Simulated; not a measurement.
Values for one crystal, relaxed and computed with plane-wave PAW r²SCAN; other levels are named.

```yaml
volume_per_atom: 20.76 Å³
electronic_character: metallic (no gap)
Formation energy from the elements (no fitted shifts): -0.25 eV/atom
Elastic constants (relaxed ions, GPa): C11 = 124, C12 = 50.2, C44 = 37.0
Gap with spin–orbit coupling: none (metallic)
Bulk modulus (Birch–Murnaghan fit): 75.0 GPa
Poisson's ratio: 0.29
```

**Question.** Pick the material that matches.
(A) GaNi, CsCl type
(B) YCu, CsCl type
(C) YHg2, P6/mmm (Y on 1a, Hg on 2d)
(D) YTl, CsCl type

**Answer.** B, YCu, CsCl type

Space group Pm-3m (CsCl type). The first step of the workflow began from a Materials Project structure, measured or hypothetical; the Crystallography Open Database copy checked does not list it. Its standing as an ambient phase is unchecked. The r²SCAN relaxation kept the symmetry of its start; of distortions, only those at the zone centre were tested. No spin polarisation was allowed. As this level gives no gap, shear constants depend on the k-mesh and smearing (Fermi–Dirac, 0.1 eV here). The references for the formation energy are hcp Y and fcc Cu at this level. Scalar-relativistic: spin–orbit coupling is off unless named, which matters more the heavier the elements.

Potentials: the later of the program's two PAW sets.
